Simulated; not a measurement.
Input and command of a plane-wave DFT calculation:

```yaml
crystal:
  lattice:
    - [3.0751950082, 0.0, 0.0]
    - [0.0, 5.0481668524, 0.0]
    - [0.0, 0.0, 26.0941263304]
  atoms:
    - { symbol: Si, position: [0.0, 0.9953971171, 0.325743805] }
    - { symbol: C, position: [0.0, 0.6196028829, 0.325743805] }
    - { symbol: Si, position: [0.5, 0.4953971171, 0.3597641942] }
    - { symbol: C, position: [0.5, 0.1196028829, 0.3597641942] }
    - { symbol: Si, position: [0.5, 0.9953971171, 0.4278049725] }
    - { symbol: C, position: [0.5, 0.6196028829, 0.4278049725] }
    - { symbol: Si, position: [0.0, 0.4925453766, 0.4605816888] }
    - { symbol: C, position: [0.0, 0.1191040259, 0.4610025568] }
    - { symbol: Si, position: [0.0, 1.0053784465, 0.5322582535] }
    - { symbol: C, position: [0.0, 0.6315991565, 0.5310653294] }
    - { symbol: Si, position: [0.5, 0.4733100654, 0.5539105079] }
    - { symbol: C, position: [0.5, 0.1326889359, 0.5598589477] }
    - { symbol: O, position: [0.5, 0.1326889359, 0.6142773246], spin: 1.0 }
    - { symbol: H, position: [0.4458652599, 0.0606406873, 0.6480013891] }
basis:
  ecutwfc: 500
kpoints:
  mp_grid: { grid: [9, 5, 1] }
hamiltonian:
  xc: r2scan
scf:
  occupations: { method: gaussian, width: 0.05 }
output:
  forces: true
  eigenvalues: true
  populations: true
magnetization:
  spin_polarized: true
relax:
  adjacent_minimum: "off"
  f_tol: 0.03
  max_steps: 70
  constraints: [{ sites: [0, 1, 2, 3, 4, 5] }]
efield:
  axis: 3
  dipole_correction: true
  ramp_width: 0.04
```

```bash
dft run input.yaml --threads 4 --pin off --max-ram 10240MiB --backend cpu --events-out ev --progress --plain --runs-dir out
```

Processor: Arm Neoverse V1, 4 threads, on a host shared with other jobs.

Q: How long does it run, and how much memory does it take?

A: About 15 min on 4 threads of Arm Neoverse V1, on a shared host, peak memory 2.1 GiB. It solves 42 bands at 23 k points (the mesh reduced by symmetry) with about 10323 plane waves, in 123 SCF iterations over 10 ionic steps.
